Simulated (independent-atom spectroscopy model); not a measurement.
## X-ray reflectivity of Pt / SrTiO₃

Calculated: specular X-ray reflectivity by Parratt recursion with Névot-Croce roughness and Henke factors; no beam divergence or background; θ is the grazing angle of incidence, not 2θ. Photon energy 8047.8 eV; layers from the top.

```tsv
layer	density (g/cm³)	thickness (nm)	roughness of its top (nm)
Pt	20.27	2.35	0.13
SrTiO₃	5.12	substrate	0.77
```

```csv
θ (°),log₁₀ R
0.1,-0.02
0.15,-0.03
0.2,-0.04
0.25,-0.06
0.3,-0.10
0.35,-0.31
0.4,-0.46
0.45,-0.58
0.5,-0.70
0.55,-0.80
0.6,-0.91
0.65,-1.01
0.7,-1.12
0.75,-1.22
0.8,-1.32
0.85,-1.42
0.9,-1.53
0.95,-1.63
1,-1.74
1.05,-1.84
1.1,-1.95
1.15,-2.06
1.2,-2.17
1.25,-2.28
1.3,-2.39
1.35,-2.50
1.4,-2.61
1.45,-2.71
1.5,-2.82
1.55,-2.91
1.6,-3.00
1.65,-3.09
1.7,-3.16
1.75,-3.23
1.8,-3.29
1.85,-3.34
1.9,-3.39
1.95,-3.43
2,-3.47
2.05,-3.51
```

The reflectivity stays below one half from 0.35° on. Away from its ends the grid shows no minima deeper than 0.02 in log₁₀ R, and log₁₀ R is -3.5 at 2.05°.
